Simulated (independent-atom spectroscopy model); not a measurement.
Simulated for a thin specimen: atoms × partial cross section (first Born approximation, Dirac-Hartree-Slater continuum), single scattering, no white lines or giant resonances. Listed are K, p, d and f edges from 35 to 3200 eV; where a pair is split by more than 0.35 of the window only the lower edge is given, and overlap of windows is ignored. Conditions: 100 keV beam, collection semi-angle 10 mrad, window 100 eV.

Question: Which composition gives this spectrum?

```
edge (eV)  relative intensity
       96                66.4
      295               100.0
      528                37.2
      766                 2.0
```

In this model the signal per atom, relative to the largest, is 0.830 for the peak at 96, 1.00 for the peak at 295.

A. K₂Sb
B. K₃Sb
C. KSb₂
D. K₅Sb₄

Answer: D. Assignments: 96 Sb N2,3, 295 K L2,3, 528 Sb M4,5, 766 Sb M3. Intensity over signal per atom gives Sb 66.4/0.830 ≈ 80, K 100.0/1.00 ≈ 100, in the ratio 4 : 5.
